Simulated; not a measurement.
Cell and atoms are relaxed with the symmetry kept. Start:

Space group I4/mmm (No. 139). a = 4.603 Å, b = 4.603 Å, c = 10.867 Å, α = 90.00°, β = 90.00°, γ = 90.00°
```csv
atom,site,symmetry,x,y,z
Ba,2a,4/mmm,0.0000,0.0000,0.0000
Ag,4d,-4m2,0.0000,0.5000,0.2500
As,4e,4mm,0.0000,0.0000,0.3842
```

Theory: DFT PBEsol, scalar-relativistic, plane waves, PAW.

Settings: cutoff 420 eV, Γ-centred mesh 12×12×12 on the computed 5-atom cell, Gaussian smearing of 0.10 eV; no spin polarisation.

What does it relax to?

The volume goes down by 0.48 Å³/atom to 22.54 Å³/atom, and the energy falls by 9.0 meV/atom. Final structure:
```cif
data_structure
_symmetry_space_group_name_H-M 'I4/mmm'
_symmetry_Int_Tables_number 139
_cell_length_a 4.4853
_cell_length_b 4.4853
_cell_length_c 11.2037
_cell_angle_alpha 90.000
_cell_angle_beta 90.000
_cell_angle_gamma 90.000
_cell_volume 225.40
loop_
_atom_site_label
_atom_site_type_symbol
_atom_site_symmetry_multiplicity
_atom_site_Wyckoff_symbol
_atom_site_fract_x
_atom_site_fract_y
_atom_site_fract_z
_atom_site_occupancy
Ba1 Ba 2 a 0.00000 0.00000 0.00000 1
Ag1 Ag 4 d 0.00000 0.50000 0.25000 1
As1 As 4 e 0.00000 0.00000 0.38304 1
```

A run of the PBEsol cell relaxation behind this (5 atoms in its input) took 9.9 min of wall time on one thread of Arm Neoverse N1, with a peak memory of 0.9 GiB. Launch command: `dft run input.yaml --threads 1 --pin off --max-ram 2560MiB --backend cpu --events-out ev --progress --plain --runs-dir out`. The host was shared with other jobs. The program was a development build.
